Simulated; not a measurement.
Relaxed-ion elastic tensor of WO3 in space group Pbcm (No. 57; W on 4d, O on 4d, O on 4c, O on 4d) in GPa (Voigt order), LDA in a plane-wave PAW code; density 7.09 g/cm³, 13.57 Å³ per atom.

```
 176  23.2  47.7   0.0   0.6   0.0
23.2  59.5   0.9   0.0   3.0   0.0
47.7   0.9   108   0.0  -4.9   0.0
 0.0   0.0   0.0  68.3   0.0   0.0
 0.6   3.0  -4.9   0.0  66.2   0.0
 0.0   0.0   0.0   0.0   0.0  59.1
```

Task: Is the crystal mechanically stable?

Result: Yes: the smallest eigenvalue of C is 53.1 GPa.

Task: Work out the Voigt, Reuss and Hill averages.

Result: K_V = 54.2, K_R = 38.5, K_H = 46.3; G_V = 56.8, G_R = 50.0, G_H = 53.4 GPa.

Task: Give Young's modulus, Poisson's ratio, Pugh's ratio and the universal anisotropy index.

Result: E = 9KG/(3K + G) = 116 GPa; ν = 0.08; K/G = 0.87 (brittle by the Pugh limit of 1.75); A_U = 5G_V/G_R + K_V/K_R − 6 = 1.09.

Task: Estimate the sound speeds and the Debye temperature.

Result: v_l = √((K + 4G/3)/ρ) = 4070 m/s, v_t = √(G/ρ) = 2750 m/s, mean 3000 m/s; Θ = (h/k)(3n/4πV)^(1/3) v_m = 374 K.

The first step of the workflow began from a Materials Project structure, measured or hypothetical; the Crystallography Open Database copy checked does not list it. COD files the formula under space group No. 2, 14, 62, 129, 130, 191, so this cell is another polymorph or a model. Whether it is the stable phase at ambient conditions was not checked. The LDA relaxation kept the symmetry of its start; of distortions, only those at the zone centre were tested, and some modes there are weakly imaginary. The run is not spin-polarised. No Hubbard U is applied. On the denser mesh and wider smearing of the elastic run this cell carries a stress of 1.2 GPa. Scalar-relativistic: spin–orbit coupling is off unless named, which matters more the heavier the elements.

Potentials: the later of the program's two PAW sets.
